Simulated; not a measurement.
## From formation energies to a reaction energy: Sn3TePt

Theory: DFT PBE, scalar-relativistic, plane waves, PAW. Settings: cutoff 420 eV, Γ-centred meshes spaced at most about 0.3 Å⁻¹, and about 0.25 Å⁻¹ or finer for metals (2π included), Gaussian smearing. No spin polarisation.

Energies over the elements count from the elements' standard structures at the same level, with no fitted energy shifts. The references include grey tin.

These are static total energies at zero pressure. These runs have no spin–orbit coupling, which can matter for Pt and Te. The reference form of Te is held partly by dispersion forces, which this level lacks.

A trial structure of Sn3TePt (reached from: Mn3GaN type (Pm-3m); relaxed: space group Pm-3m (No. 221), a = 5.289 Å) has a formation energy of -0.061 eV/atom. At its composition the lowest mixture among the elements and 13 reference phases computed alike (others may be missing) consists of these:

```csv
phase,source,ΔE_f (eV/atom)
Sn2Pt (Fm-3m),COD,-0.443
SnTe (Fm-3m),Materials Project,-0.288
```

Q: Write the balanced decomposition and find its energy per atom, per formula unit and per mole of formula units.

A: Balancing Sn, Te and Pt gives Sn3TePt → Sn2Pt + SnTe. The left side holds 5 atoms, and the products take 3/5 (Sn2Pt) and 2/5 (SnTe) of them. The mixture therefore lies at 3/5 × (-0.443) + 2/5 × (-0.288) = -0.381 eV/atom. The reaction energy is -0.381 − (-0.061) = -0.320 eV/atom. Times 5 atoms that is -1.600 eV per Sn3TePt, and times 96.485 it is -154 kJ per mole of Sn3TePt. Decomposition is downhill, so the trial structure is unstable against this mixture.
